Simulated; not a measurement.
Input:

Input:
```yaml
crystal:
  lattice:
    - [6.4737970677, 0.0, 0.0]
    - [0.0, 6.4737970677, 0.0]
    - [0.0, 0.0, 6.4737970677]
  atoms:
    - { symbol: Mg, position: [0.5, 0.5, 0.0] }
    - { symbol: Mg, position: [0.0, 0.5, 0.5] }
    - { symbol: Mg, position: [0.0, 0.0, 0.0] }
    - { symbol: Mg, position: [0.5, 0.0, 0.5] }
    - { symbol: Se, position: [0.10595274, 0.89404726, 0.39404726] }
    - { symbol: Se, position: [0.89404726, 0.10595274, 0.60595274] }
    - { symbol: Se, position: [0.39404726, 0.10595274, 0.89404726] }
    - { symbol: Se, position: [0.60595274, 0.89404726, 0.10595274] }
    - { symbol: Se, position: [0.60595274, 0.60595274, 0.60595274] }
    - { symbol: Se, position: [0.39404726, 0.39404726, 0.39404726] }
    - { symbol: Se, position: [0.89404726, 0.39404726, 0.10595274] }
    - { symbol: Se, position: [0.10595274, 0.60595274, 0.89404726] }
kpoints:
  mp_grid: { grid: [5, 5, 5] }
hamiltonian:
  xc: r2scan
  pseudopotentials: { paw: { folder: ./paw }, kind: paw }
scf:
  occupations: { method: gaussian, width: 0.01 }
relax:
  f_tol: 0.01
  max_steps: 60
  cell: { stress_tol: 0.008 }
output: { eigenvalues: true }
```

Output (shortened):

```
Pseudopotential: Mg, paw, valence charge 10
Pseudopotential: Se, paw, valence charge 16
Functional definition: r2SCAN
Crystal: 12 atoms, lattice volume = 271.317 Å³
Basis set: ecut = 500 eV, 6931 PW (Γ), exchange–correlation on 192×192×192 points (64 copies of the dense FFT grid, shifted against one another)
Bands: 101, of which v1, the nominal top of the filled ones, is band 84 counted from 1 (83 counted from 0)
Symmetry: 24 space group operations
Space group: Pa-3 (ITA 205), of the structure as read, at distance tolerance 6.5e-5 Å
k-points: 11 of 125
SCF iter   1: F=—  HF=-51543.477915 eV  |F-HF|=—  |Δ(HF+E_count)|=         —  Δρ=5.16e-2  dr2=6.20e0  dr2_τ=2.00e-2  ethr=3.10e-3  ⟨swp⟩=6.1  Hψ=3891  notcnv=0  defer=5
preconditioner: auto → Resta (q_TF=auto, 2.519 Å⁻¹)
SCF iter   2: F=—  HF=-51542.682536 eV  |F-HF|=—  |Δ(HF+E_count)|=   7.95e-1  Δρ=2.66e-2  dr2=1.65e0  dr2_τ=1.40e-2  ethr=3.10e-3  ⟨swp⟩=2.0  Hψ=1772  notcnv=0  defer=142
SCF iter   3: F=—  HF=-51542.632790 eV  |F-HF|=—  |Δ(HF+E_count)|=   4.97e-2  Δρ=4.70e-3  dr2=6.12e-2  dr2_τ=1.19e-3  ethr=9.80e-4  ⟨swp⟩=2.9  Hψ=1488  notcnv=0  defer=142
SCF iter   4: F=—  HF=-51542.651097 eV  |F-HF|=—  |Δ(HF+E_count)|=   1.83e-2  Δρ=1.15e-3  dr2=4.82e-3  dr2_τ=9.89e-5  ethr=3.64e-5  ⟨swp⟩=2.9  Hψ=1975  notcnv=0  defer=142
SCF iter   5: F=—  HF=-51542.648672 eV  |F-HF|=—  |Δ(HF+E_count)|=   2.43e-3  Δρ=5.59e-4  dr2=7.43e-4  dr2_τ=1.57e-5  ethr=2.87e-6  ⟨swp⟩=2.0  Hψ=1894  notcnv=0  defer=142
SCF iter   6: F=—  HF=-51542.649142 eV  |F-HF|=—  |Δ(HF+E_count)|=   4.70e-4  Δρ=8.64e-5  dr2=1.58e-5  dr2_τ=6.95e-7  ethr=4.42e-7  ⟨swp⟩=2.0  Hψ=1322  notcnv=0  defer=142
SCF iter   7: F=—  HF=-51542.649259 eV  |F-HF|=—  |Δ(HF+E_count)|=   1.16e-4  Δρ=2.04e-5  dr2=9.97e-7  dr2_τ=1.79e-8  ethr=9.40e-9  ⟨swp⟩=2.0  Hψ=1422  notcnv=0  defer=142
SCF iter   8: F=-51542.649259 eV  HF=-51542.649259 eV  |F-HF|=5.66e-9  |Δ(HF+E_count)|=   5.69e-7  Δρ=3.87e-6  dr2=4.15e-8  dr2_τ=1.81e-9  ethr=5.95e-11  ⟨swp⟩=11.3  Hψ=5935  notcnv=0
SCF 1 converged in 8 iterations: F = -51542.649259 eV  dr2 = 4.15e-8
relax step   1: F+E_penalty+E_count = -51542.64925916 eV  Δ(F+E_penalty+E_count) = +0.000e0 eV  max|allowed force component| = 3.556e-5 eV/Å  Δτ_max = 0.0000 Å  P = -0.002 GPa  Ω = 271.317 Å³  (8 SCF iters, dr2 threshold 1.00e-7 eV, accepted)
Crystal: 12 atoms, lattice volume = 271.317 Å³
iter 1 solved again at ethr=6.64e-9 eV; its pass at ethr=3.10e-3 eV (dr2=1.12e-5 eV) is discarded
SCF iter   1: F=—  HF=-51542.649259 eV  |F-HF|=—  |Δ(HF+E_count)|=         —  Δρ=3.98e-6  dr2=4.27e-8  dr2_τ=1.91e-9  ethr=6.64e-9  ⟨swp⟩=4.0  Hψ=8148  notcnv=0
preconditioner: auto → Resta (q_TF=auto, 2.519 Å⁻¹)
SCF iter   2: F=—  HF=-51542.649259 eV  |F-HF|=—  |Δ(HF+E_count)|=   3.87e-9  Δρ=2.16e-6  dr2=1.51e-8  dr2_τ=2.37e-10  ethr=2.54e-11  ⟨swp⟩=2.0  Hψ=2035  notcnv=0
SCF iter   3: F=—  HF=-51542.649259 eV  |F-HF|=—  |Δ(HF+E_count)|=   6.50e-9  Δρ=8.60e-7  dr2=2.76e-9  dr2_τ=4.05e-11  ethr=9.00e-12  ⟨swp⟩=2.0  Hψ=1331  notcnv=0
SCF iter   4: F=—  HF=-51542.649259 eV  |F-HF|=—  |Δ(HF+E_count)|=   1.32e-9  Δρ=1.21e-7  dr2=4.77e-11  dr2_τ=1.23e-12  ethr=1.64e-12  ⟨swp⟩=2.0  Hψ=1419  notcnv=0
SCF iter   5: F=—  HF=-51542.649259 eV  |F-HF|=—  |Δ(HF+E_count)|=  2.91e-11  Δρ=4.46e-8  dr2=4.69e-12  dr2_τ=1.59e-13  ethr=1.00e-12  ⟨swp⟩=1.0  Hψ=1111  notcnv=0
SCF iter   6: F=-51542.649259 eV  HF=-51542.649259 eV  |F-HF|=2.18e-11  |Δ(HF+E_count)|=  7.28e-12  Δρ=1.90e-8  dr2=6.08e-13  dr2_τ=1.44e-14  ethr=1.00e-12  ⟨swp⟩=5.3  Hψ=4335  notcnv=0
SCF 2 converged in 6 iterations: F = -51542.649259 eV  dr2 = 6.08e-13
relax step   2: F+E_penalty+E_count = -51542.64925918 eV  Δ(F+E_penalty+E_count) = -1.524e-8 eV  max|allowed force component| = 5.444e-5 eV/Å  Δτ_max = 0.0000 Å  P = -0.002 GPa  Ω = 271.317 Å³  stress off target by 2.05e-3 GPa  SCF on the basis re-selected at …
basis re-selected at this cell: Δ(F+E_penalty+E_count) = -1.524e-8 eV, ΔP = +0.000 GPa vs the last step
the relaxation is at rest under the 24 symmetry operations that the run kept from its start: a minimum is not shown …
SCF converged after 6 iterations
Stability not checked: this state was not tested for a lower state beside it, because too few of the mixer's solves of this state at the end of the SCF gave a …
Free energy (F): -51542.649259 eV
Harris-Foulkes:  -51542.649259 eV  (|F-HF|=2.18e-11)
Internal energy: -51542.649259 eV  (E = F + TS)
E sigma→0 (E₀):  -51542.649259 eV
Fermi energy:    7.874469 eV
--- Per-component energies (eV) ---
  E_band       = -4657.951002
  E_kinetic    = 1172.621357
  E_local      = -27715.231138  (includes V_loc(G=0)·N_el)
  E_nonlocal   = -2051.385733
  E_hartree    = 13328.971021
  E_xc         = -750.824202
  E_vxc        = -925.863481  (∫ρ·V_xc dr)
  E_paw        = -18356.599226  (= ΣΔE_a)
  E_vpaw       = -1843.450049  (= ΣTr[D̂ρ^β])
  E_aug_tail   = -0.000114  (compensation charges beyond the density's cutoff)
  E_vtau       = 47.416158  (kinetic-family band-sum trace: ∫τ·v_τ [+ j·A + Jᵃ·Aᵃ] dr)
  E_ewald      = -17155.978311
  E_core_change = -14.222912  (= ΣΔE_core)
  E_smearing   =  0.000000  (= −TS)
  E_closure    = 0.000000  (closes the sum)
  Σ components = -51542.649259   (vs F -51542.649259, Δ=0.00e0)
  [band-id]    e_kinetic+e_local+e_nonlocal+2·e_hartree+e_vxc+e_vpaw+e_augmentation_tail+e_vtau = -4657.950958   (vs E_band -4657.951002, Δ=4.37e-5)
--- Forces (eV/Å), atoms counted from 1 ---
  atom   1  Mg     0.00000000     0.00000000     0.00000000
  atom   2  Mg     0.00000000     0.00000000     0.00000000
  atom   3  Mg     0.00000000     0.00000000     0.00000000
  atom   4  Mg     0.00000000     0.00000000     0.00000000
  atom   5  Se    -0.00005444     0.00005444     0.00005444
  atom   6  Se     0.00005444    -0.00005444    -0.00005444
  atom   7  Se     0.00005444    -0.00005444     0.00005444
  atom   8  Se    -0.00005444     0.00005444    -0.00005444
  atom   9  Se    -0.00005444    -0.00005444    -0.00005444
  atom  10  Se     0.00005444     0.00005444     0.00005444
  atom  11  Se     0.00005444     0.00005444    -0.00005444
  atom  12  Se    -0.00005444    -0.00005444     0.00005444
  max |Σ_I F_I| component: 2.91e-19 eV/Å
--- Stress (GPa, compression-positive) ---
       -0.002050       0.000000       0.000000
        0.000000      -0.002050       0.000000
        0.000000       0.000000      -0.002050
  P = ⅓ Tr σ = -0.0020 GPa (-0.020 kbar)
--- Band table (eV; the first three rows and the last of 11) ---
  k-point 0: bands = ["-71.2675", "-71.2675", "-71.2675", "-71.2675", "-41.3013", "-41.3013", "-41.3013", "-41.3011", "-41.2166", "-41.2162", "-41.2162", "-41.2162", "-41.1942", "-41.1942", "-41.1942", "-41.1939", "-41.1939", "-41.1937", "-41.1937", …
  k-point 1: bands = ["-71.2675", "-71.2675", "-71.2675", "-71.2675", "-41.3013", "-41.3013", "-41.3013", "-41.3011", "-41.2166", "-41.2163", "-41.2162", "-41.2162", "-41.1941", "-41.1941", "-41.1941", "-41.1940", "-41.1939", "-41.1938", "-41.1938", …
  k-point 2: bands = ["-71.2675", "-71.2675", "-71.2675", "-71.2675", "-41.3013", "-41.3013", "-41.3012", "-41.3012", "-41.2165", "-41.2163", "-41.2162", "-41.2162", "-41.1941", "-41.1941", "-41.1941", "-41.1940", "-41.1939", "-41.1938", "-41.1938", …
  k-point 10: bands = ["-71.2675", "-71.2675", "-71.2675", "-71.2675", "-41.3013", "-41.3013", "-41.3013", "-41.3013", "-41.2163", "-41.2163", "-41.2163", "-41.2163", "-41.1941", "-41.1941", "-41.1941", "-41.1941", "-41.1938", "-41.1937", "-41.1937", …
--- Relaxed structure (1 steps of the walk, 1 accepted, 1 SCFs on fresh bases) ---
  F+E_penalty+E_count = -51542.64925918 eV   max|allowed force component| = 5.444e-5 eV/Å   (the final SCF, on the basis selected at the relaxed cell)
  cell:  # Å, volume = 271.3171 Å³
    - [6.4737970677, 0.0, 0.0]
    - [0.0, 6.4737970677, 0.0]
    - [0.0, 0.0, 6.4737970677]
  atoms:
    - { symbol: Mg, position: [0.5, 0.5, 0.0] }
    - { symbol: Mg, position: [0.0, 0.5, 0.5] }
    - { symbol: Mg, position: [0.0, 0.0, 0.0] }
    - { symbol: Mg, position: [0.5, 0.0, 0.5] }
    - { symbol: Se, position: [0.10595274000000002, 0.8940472600000001, 0.39404726] }
    - { symbol: Se, position: [0.8940472600000001, 0.10595274000000002, 0.6059527400000001] }
    - { symbol: Se, position: [0.39404726, 0.10595274000000002, 0.8940472600000001] }
    - { symbol: Se, position: [0.6059527400000001, 0.8940472600000001, 0.10595274000000002] }
    - { symbol: Se, position: [0.6059527400000001, 0.6059527400000001, 0.6059527400000001] }
    - { symbol: Se, position: [0.39404726, 0.39404726, 0.39404726] }
    - { symbol: Se, position: [0.8940472600000001, 0.39404726, 0.10595274000000002] }
    - { symbol: Se, position: [0.10595274000000002, 0.6059527400000001, 0.8940472600000001] }
```

Cost: about 60 core-seconds (a rough figure) on shared cores.

The first step of the workflow began from a Materials Project structure, measured or hypothetical; the Crystallography Open Database copy checked does not list it. Its standing as an ambient phase is unchecked. The r²SCAN relaxation kept the symmetry of its start; its stability against distortions is not shown here. Scalar-relativistic: spin–orbit coupling is off unless named, which matters more the heavier the elements.

Potentials: the earlier of the program's two PAW sets. The files were generated under PBE; for other functionals the program regenerates the frozen cores, and for LDA and PBEsol the local potential too.

The program is a plane-wave DFT code.
